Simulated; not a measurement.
## antiAuCu3-structured Pa3Hg

Computed with an electronic-structure code (plane waves, PAW, 420 eV cutoff): PBEsol, scalar-relativistic, collinear spin, 8×8×8 k-mesh, Gaussian smearing of 0.05 eV; PAW files: the program's generated set soft_2.

```
Pa Hg
1.0
     4.54753    0.00000    0.00000
     0.00000    4.54753    0.00000
     0.00000    0.00000    4.54753
Pa Hg
3 1
Direct
  0.00000 0.50000 0.50000
  0.50000 0.50000 0.00000
  0.50000 0.00000 0.50000
  0.00000 0.00000 0.00000
```

The start was a prototype's sites filled with these elements, not a measured cell.

Magnetic state: non-magnetic, site spin moments none.

The cell is relaxed to zero pressure at this level.

The cell has space group Pm-3m (read at 0.01 Å). In it the stress is 0.02, 0.02, 0.02, 0.00, 0.00, 0.00 GPa and the largest force component 0.000 eV/Å. Each change below starts from this cell, without further relaxation. Stress is in GPa, positive in compression, in the order xx, yy, zz, yz, xz, xy; energies are counted from the cell above and are free energies with the smearing's entropy, which match forces and stress in a metal.

What happens when atom 3 (Pa) is moved by 0.02 Å along y?

The energy changes by 0.9 meV per cell, and the force on it along the shift is -0.093 eV/Å (−F/u = 4.65 eV/Å²). Stress: 0.02, 0.02, 0.02, 0.00, 0.00, 0.00.
```tsv
atom	Fx (eV/Å)	Fy	Fz
Pa1	0.000	0.045	0.000
Pa2	0.000	0.045	0.000
Pa3	0.000	-0.093	0.000
Hg4	0.000	0.003	0.000
```

What stress follows from an engineering strain of -2 % in yz, atoms carried along?

0.03, 0.07, 0.07, 1.43, 0.00, 0.00 GPa; the energy changes by 8.5 meV per cell.
The change of the stress over the strain gives a clamped-atom stiffness of about 72 GPa for this component.
In a harmonic crystal the energy would rise by V(½Cε² − σ₀ε), with σ₀ the stress of the unstrained cell, = 8.4 meV, which matches.

For elements this heavy, spin–orbit coupling would shift levels and gaps; it isn't included here. The starting moments died out; a magnetic state reached from other starts isn't excluded.

Timing: 3 timed runs behind this (inputs of 4 atoms) took 20 to 31 s of wall time each, on 4 threads (processor not recorded). The program was a development build.
